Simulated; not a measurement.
Input:

WC:
```xyz
2
Lattice="0.0000 2.1615 2.1615 2.1615 0.0000 2.1615 2.1615 2.1615 0.0000" Properties=species:S:1:pos:R:3 pbc="T T T"
W      0.0000     0.0000     0.0000
C      2.1615     2.1615     2.1615
```

This is the LDA-relaxed structure.

Task: All from LDA (plane waves, PAW), unless another level is named. Predict the electronic character.

Result: metallic (no gap).

Task: What about the formation energy from the elements (no fitted shifts)?

Result: 0.20 eV/atom.

Task: Predict the density of states at the Fermi level.

Result: 0.53 states/eV per atom (mean over ±0.08 eV).

Space group Fm-3m (rock salt). The workflow started from a Materials Project entry (that database holds measured and hypothetical structures alike); the Crystallography Open Database copy checked does not list it. It is not the phase usual at ambient conditions (space group No. 187). The LDA relaxation kept the symmetry of its start; its stability against distortions is not shown here. The run is not spin-polarised. Its formation energy is positive at this level, so the cell may be metastable or incomplete. The references are the lowest solids computed at this level, not always the standard phases. Spin–orbit coupling is left out wherever it is not named.

Potentials: the earlier of the program's two PAW sets. The files were generated under PBE; for other functionals the program regenerates the frozen cores, and for LDA and PBEsol the local potential too.
